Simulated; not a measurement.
**Structures of KPt: which is lowest?**

Plane-wave DFT with scalar-relativistic PAW potentials, cutoff 420 eV, Γ-centred meshes chosen by cell and gap, Gaussian smearing with energies taken to zero width. Every cell was relaxed (cell and atoms) in a run of its own, within the symmetry of its start. Functional: PBE.

Relaxed structures (starts from databases or built by putting these elements on another compound's sites):
A. P-6m2, 2 atoms in the computed cell, a = 3.002 Å, c = 5.359 Å; sites (symmetry × multiplicity) K -6m2 × 1, Pt -6m2 × 1; start: built
B. Pm-3m, 2 atoms in the computed cell, a = 3.716 Å; sites (symmetry × multiplicity) K m-3m × 1, Pt m-3m × 1; start: built
C. P4/mmm, 2 atoms in the computed cell, a = 2.939 Å, c = 5.086 Å; sites (symmetry × multiplicity) K 4/mmm × 1, Pt 4/mmm × 1; start: built

Q: Rank them by energy. Could pressure change the order?

A:
```tsv
structure	group	E − E(lowest) (meV/atom)	V (Å³/atom)	gap on mesh (eV)
C	P4/mmm	0.0	21.97	0.00
A	P-6m2	52	20.91	0.00
B	Pm-3m	384	25.66	0.00
```

C is lowest, 52 meV/atom under A. A is denser by 1.06 Å³/atom, so pressure favours it: ΔE/ΔV, with ΔE in eV and 1 eV/Å³ = 160.2 GPa, gives about 8 GPa for equal enthalpy if both cells were rigid, a rough figure since the two compress differently. Other structures may lie lower than all of these, and vibrations aren't counted.

Spin-orbit coupling is left out, which matters for the bands of heavy elements.

Time and hardware: 3 timed runs behind this (PBE cell relaxation; inputs of 2 atoms) needed 14 to 34 s of wall time each, on one thread of Arm Neoverse V2 (where recorded). Launch command of the longest: `dft run input.yaml --threads 1 --pin off --max-ram 2560MiB --backend cpu --events-out ev --progress --plain --runs-dir out`. Some hosts were shared with other jobs. The program was a development build.
